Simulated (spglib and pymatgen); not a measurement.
Space group Fm-3m (No. 225); a = b = c = 5.5564 Å, α = β = γ = 90.00°

```
atom  site  symmetry       x       y       z
----  ----  --------  ------  ------  ------
Hg      4a      m-3m  0.0000  0.0000  0.0000
F       8c      -43m  0.2500  0.2500  0.2500
```

**Question.** List all atoms of the conventional cell.

**Answer.** 12 atoms, in fractional coordinates:

```json
[
 {"atom": "Hg", "x": "0.0000", "y": "0.0000", "z": "0.0000"},
 {"atom": "Hg", "x": "0.0000", "y": "0.5000", "z": "0.5000"},
 {"atom": "Hg", "x": "0.5000", "y": "0.0000", "z": "0.5000"},
 {"atom": "Hg", "x": "0.5000", "y": "0.5000", "z": "0.0000"},
 {"atom": "F", "x": "0.2500", "y": "0.2500", "z": "0.2500"},
 {"atom": "F", "x": "0.2500", "y": "0.2500", "z": "0.7500"},
 {"atom": "F", "x": "0.2500", "y": "0.7500", "z": "0.2500"},
 {"atom": "F", "x": "0.2500", "y": "0.7500", "z": "0.7500"},
 {"atom": "F", "x": "0.7500", "y": "0.2500", "z": "0.2500"},
 {"atom": "F", "x": "0.7500", "y": "0.2500", "z": "0.7500"},
 {"atom": "F", "x": "0.7500", "y": "0.7500", "z": "0.2500"},
 {"atom": "F", "x": "0.7500", "y": "0.7500", "z": "0.7500"}
]
```

Structure: Materials Project mp-8177, relaxed with DFT. Analysis: spglib and pymatgen, 0.01 Å.
